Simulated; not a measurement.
LiPb (Pm-3m), a vibration from a frozen displacement

Theory: DFT PBE, scalar-relativistic, plane waves, PAW. Cutoff 420 eV, Γ-centred 14×14×14 k-points, Gaussian smearing of 0.15 eV. Spin–orbit coupling is left out, which matters for the heavy elements here. No spin polarisation. Energies are free energies at this smearing, counted from the undisturbed cell; pressure is positive in compression.

The starting cell (as given, not relaxed at this level; it stands at 1.5 GPa, and it needn't be the usual structure):

```
CELL_PARAMETERS angstrom
3.52200 0.00000 0.00000
0.00000 3.52200 0.00000
0.00000 0.00000 3.52200
ATOMIC_POSITIONS crystal
Li 0.50000 0.50000 0.50000
Pb 0.00000 0.00000 0.00000
```

Every Pb atom is moved by x along the Cartesian unit vector (0.577, 0.577, 0.577); the cell and all other atoms stay fixed. The cell's volume is 43.69 Å³; the moved atoms weigh 207.200 u together and the others 6.940 u. Some rows repeat others by symmetry and weren't run.

| x (Å) | ΔE (meV/cell) | total force on the moved atoms along the move (eV/Å) | pressure (GPa) |
| --- | --- | --- | --- |
| -0.5000 | 236.32 | 1.0926 | 3.1771 |
| -0.4375 | 174.44 | 0.8927 | 2.7511 |
| -0.3750 | 124.16 | 0.7204 | 2.4002 |
| -0.3125 | 83.93 | 0.5700 | 2.1161 |
| -0.2500 | 52.54 | 0.4368 | 1.8918 |
| -0.1875 | 29.05 | 0.3168 | 1.7225 |
| -0.1250 | 12.75 | 0.2061 | 1.6040 |
| -0.0625 | 3.17 | 0.1015 | 1.5340 |
| 0.0000 | 0.00 | 0.0000 | 1.5108 |
| 0.0625 | 3.17 | -0.1015 | 1.5340 |
| 0.1250 | 12.75 | -0.2061 | 1.6040 |
| 0.1875 | 29.05 | -0.3168 | 1.7225 |
| 0.2500 | 52.54 | -0.4368 | 1.8918 |
| 0.3125 | 83.93 | -0.5700 | 2.1161 |
| 0.3750 | 124.16 | -0.7204 | 2.4002 |
| 0.4375 | 174.44 | -0.8927 | 2.7511 |
| 0.5000 | 236.32 | -1.0926 | 3.1771 |

Problem. What frequency belongs to this motion?

Solution. The force constant is k = −dF/dx = 1.624 eV/Å², from the parabola through x = -0.0625, 0 and 0.0625. In every cell the moved atoms swing against the rest, so the mass is μ = m₁m₂/(m₁ + m₂) = 6.715 u, and ν̃ = 521.5 cm⁻¹ × √(|k|/μ) = 256 cm⁻¹, at this cell's pressure of 1.5 GPa. To first order in x, and within 1 %, the force on every atom lies along the move and, within each of the two groups, in proportion to the atom's mass, so this is itself a mode at the zone centre of this cell.

Problem. How far does the harmonic law reach?

Solution. At x = -0.500 Å, kx²/2 = 203.00 meV against the computed 236.32 meV (+16.4 %): the well stiffens in this direction at large amplitude.

Problem. The pressure changes with x². What does that say about the frequency under compression?

Solution. With E = k(V)x²/2, k ∝ V^(−2γ) and x scaling with the cell as V^(1/3), P − P0 = −∂E/∂V = (2γ − 2/3) ΔE/V. At x = 0.1250 Å, V(P − P0) = 43.69 × 0.09320 / 160.2 eV = 25.41 meV and ΔE = 12.75 meV, so γ = 1/3 + V(P − P0)/(2ΔE) = 1.33. This is the Grüneisen parameter of the motion under uniform scaling of the cell: shrinking the cell evenly by 1 % in volume raises the frequency by about 1.33 %.

In a metal these slopes depend on the k mesh and the smearing.

Run times: 9 of the runs behind this (PBE single point; inputs of 2 atoms) took 2.7 to 11 s of wall time each (median 11 s), on one thread (processor not recorded). The program was a development build.
